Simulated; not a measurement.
**Does relaxation matter for the field gradients of WS2 with Au replacing W?**

Start: a supercell of WS2 (space group P6_3/mmc) built from a structure deposited in the COD (the entry's cell lengths or inner coordinates differ somewhat from later room-temperature determinations), with all atoms left at the host's positions.

Space group P-6m2 (No. 187); a = 9.5400, c = 12.5000 Å, γ = 120.00°.

```
site  Wyckoff  site symmetry       x       y       z
  Au       1a           -6m2  0.0000  0.0000  0.0000
  W2       6l            m..  0.0000  0.3333  0.0000
  W6       1c           -6m2  0.3333  0.6667  0.0000
  W8       1e           -6m2  0.6667  0.3333  0.0000
 W10       3k            mm2  0.1111  0.8889  0.5000
 W12       3k            mm2  0.1111  0.5556  0.5000
 W14       3k            mm2  0.4444  0.2222  0.5000
 S19       2g            3m.  0.0000  0.0000  0.3750
 S20      12o              1  0.0000  0.3333  0.3750
 S24       2h            3m.  0.3333  0.6667  0.3750
 S26       2i            3m.  0.6667  0.3333  0.3750
 S28       6n            .m.  0.1111  0.8889  0.8750
 S30       6n            .m.  0.1111  0.5556  0.8750
 S32       6n            .m.  0.4444  0.2222  0.8750
```

One atom of each set is listed.

All values are calculated (DFT, PBE, plane waves and PAW, scalar-relativistic, 420 eV cutoff, Γ-centred 3×3×2 k-points, Fermi–Dirac smearing 0.01 eV, cell charge -1), not measured.

The largest force at the start is 1.8 eV/Å. Relaxing the ions at fixed cell moves them by 0.201 Å at most (atom 29, S) and 0.072 Å rms.

```json
{"site": "Au", "moved (Å)": "0.000", "first shell before": "6 S at 2.41 Å", "first shell after": "6 S at 2.60 Å", "V_zz before (10²¹ V/m²)": "10.79", "η before": "0.00"}
{"site": "W2", "moved (Å)": "0.066", "first shell before": "6 S at 2.41 Å", "first shell after": "6 S at 2.39–2.42 Å", "V_zz before (10²¹ V/m²)": "-21.1", "η before": "0.14"}
{"site": "W6", "moved (Å)": "0.000", "first shell before": "6 S at 2.41 Å", "first shell after": "6 S at 2.42 Å", "V_zz before (10²¹ V/m²)": "-16.88", "η before": "0.00"}
{"site": "W8", "moved (Å)": "0.000", "first shell before": "6 S at 2.41 Å", "first shell after": "6 S at 2.42 Å", "V_zz before (10²¹ V/m²)": "-18.48", "η before": "0.00"}
{"site": "W10", "moved (Å)": "0.002", "first shell before": "6 S at 2.41 Å", "first shell after": "6 S at 2.42 Å", "V_zz before (10²¹ V/m²)": "-18.04", "η before": "0.00"}
{"site": "W12", "moved (Å)": "0.002", "first shell before": "6 S at 2.41 Å", "first shell after": "6 S at 2.42 Å", "V_zz before (10²¹ V/m²)": "-17.81", "η before": "0.00"}
{"site": "W14", "moved (Å)": "0.000", "first shell before": "6 S at 2.41 Å", "first shell after": "6 S at 2.42 Å", "V_zz before (10²¹ V/m²)": "-17.85", "η before": "0.01"}
{"site": "S28", "moved (Å)": "0.201", "first shell before": "2 W at 2.41 Å, 1 Au at 2.41 Å", "first shell after": "2 W at 2.41 Å, 1 Au at 2.60 Å; also 4 S at 3.02–3.17 Å", "V_zz before (10²¹ V/m²)": "3.50", "η before": "0.88"}
{"site": "S30", "moved (Å)": "0.041", "first shell before": "3 W at 2.41 Å", "first shell after": "3 W at 2.39–2.42 Å; also 2 S at 3.02 Å", "V_zz before (10²¹ V/m²)": "-4.78", "η before": "0.17"}
{"site": "S32", "moved (Å)": "0.019", "first shell before": "3 W at 2.41 Å", "first shell after": "3 W at 2.42 Å", "V_zz before (10²¹ V/m²)": "-4.67", "η before": "0.13"}
```

Question: How do the gradients change?

Answer: 

| site | V_zz after | η after | change of V_zz |
| --- | --- | --- | --- |
| Au | -9.48 | 0.00 | -20.27 |
| W2 | -22.6 | 0.42 | -1.52 |
| W6 | -14.38 | 0.00 | +2.50 |
| W8 | -18.95 | 0.00 | -0.47 |
| W10 | -17.57 | 0.00 | +0.47 |
| W12 | -17.36 | 0.01 | +0.45 |
| W14 | -17.39 | 0.02 | +0.46 |
| S28 | -2.88 | 0.67 | – |
| S30 | -3.69 | 0.13 | +1.09 |
| S32 | -4.96 | 0.01 | -0.29 |

The largest change of V_zz along a kept axis is on Au, from 10.79 to -9.48. In per cent, |V_zz| changes by -15 to +7 on W, -23 to +6 on S (all sites that start above 2, bar those whose gradient vanishes or changes sign or whose main axis turns by over 40°). Where |V_zz| stays above 0.1 and the axes keep their order, η moves most on W2, from 0.14 to 0.42. V_zz changes sign on Au (same axis). On S28 the largest principal value lies along another axis in the second run, so the two V_zz can't be compared directly. The table leaves out 4 of the 14 sites, with |V_zz| up to 4.77; their tensors move by 0.23 at most along any direction. The statements above cover all sites. The host's own positions weren't relaxed first, so part of the change far from the defect can be the host's relaxation.

The run isn't spin-polarised, and a state with spin may lie lower. The defect repeats with the cell of 54 atoms, so it feels its images: sites between two images don't show the values beside a lone defect, and zeros or small values of η there can come from the images' arrangement. S and W carry a gradient in the pure host already, so the values there aren't the defect's effect alone. A uniform background compensates the cell's charge. The defect cell has no gap above 0.1 eV on its mesh, so the values can hang on the smearing and the k-mesh. Spin–orbit coupling is left out, which by the program's warning shifts gradients at and beside heavy atoms such as Au by some per cent, and by up to a factor of two.
Before: The neighbours have not yet relaxed around the defect (largest force 1.8 eV/Å), and relaxing can change the values around it severalfold.
After: The relaxation keeps the site symmetry -6m2 of the start, so the impurity can't leave its site; a distortion that would localise the partly filled state isn't explored.

Run times: of two timed runs behind this (inputs of 54 atoms), the shorter took 2 min of wall time and the longer 11 min, on 4 threads of Arm Neoverse V2. Launch command: `dft run input.yaml --threads 4 --pin off --max-ram 8192MiB --backend cpu --events-out ev --progress --plain --runs-dir out`. The machines were shared, and the program was a development build.
